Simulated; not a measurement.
**Computed properties of GaSb**

GaSb (rock salt, Fm-3m), a = 5.7385 Å, b = 5.7385 Å, c = 5.7385 Å, α = 90.00°, β = 90.00°, γ = 90.00°; the cell used has 2 atoms.

Space group Fm-3m (No. 225), rock salt; conventional cell a = b = c = 5.739 Å, α = β = γ = 90.00°.

Method: r²SCAN (plane waves, PAW). Structure relaxed to zero pressure with the same functional. Other levels are named where they apply.

### Cell and energy

| Item | Value |
|---|---|
| Volume per atom | 23.62 Å³ |
| Density | 6.73 g/cm³ |
| Formation energy from the elements (no fitted shifts) | 62 meV/atom |

### Electronic structure

| Item | Value |
|---|---|
| Electronic character | metallic (no gap) |
| Density of states at the Fermi level | 0.50 states/eV per atom (mean over ±0.08 eV) |
| Gap with spin–orbit coupling | none (metallic) |

### Mechanics

| Item | Result |
|---|---|
| Bulk modulus (Birch–Murnaghan fit) | 63.2 GPa |
| Pressure derivative B′ | 4.9 |
| Elastic constants (relaxed ions, GPa) | C11 = 127, C12 = 31.6, C44 = 10.2 |
| Mechanical stability | stable (all eigenvalues of C positive) |
| Hill bulk and shear moduli | 63.4 and 20.1 GPa |
| Young's modulus | 54.4 GPa |
| Poisson's ratio | 0.36 |
| Debye temperature from the elastic constants | 202 K |

### Charges

| Quantity | Result |
|---|---|
| Bader charges | Sb -0.24, Ga +0.24 e |

The start of the workflow was typed in or built on a structure type; neither database checked (COD, Materials Project) lists it. It is not the phase usual at ambient conditions (space group No. 216). The r²SCAN relaxation kept the symmetry of its start; whether a distortion lowers the energy is not shown. As this level gives no gap, shear constants depend on the k-mesh and smearing (Fermi–Dirac, 0.1 eV here). The references are the lowest solids computed at this level, not always the standard phases. Spin–orbit coupling is left out wherever it is not named.

Potentials: the later of the program's two PAW sets.
